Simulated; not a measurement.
According to HSE06 (plane waves, PAW), ZnTe in the wurtzite structure (P6_3mc) relaxes to a = 4.337 Å, c = 7.132 Å. Zn has 4 nearest neighbours from 2.66 Å (tetrahedral); Te has 4 nearest neighbours from 2.66 Å (tetrahedral).

The Kohn–Sham gap is 2.18 eV (direct). The valence maximum lies at Γ and the conduction minimum at Γ.

An equation-of-state fit gives a bulk modulus of 47.2 GPa. Bader charges are Zn +0.65, Te -0.65 e.

The cell is a constructed one: a structure type filled with these elements; the Crystallography Open Database files this formula in space group No. 186, but the cells were not matched. It is not the phase usual at ambient conditions (space group No. 216). Symmetry was held in the HSE06 relaxation; whether a distortion lowers the energy is not shown. The hybrid was solved on a coarse mesh, the path and, where they were found, the r²SCAN edge points; its band edges are the extreme levels among these. Spin–orbit coupling is left out wherever it is not named.

Potentials: the later of the program's two PAW sets.
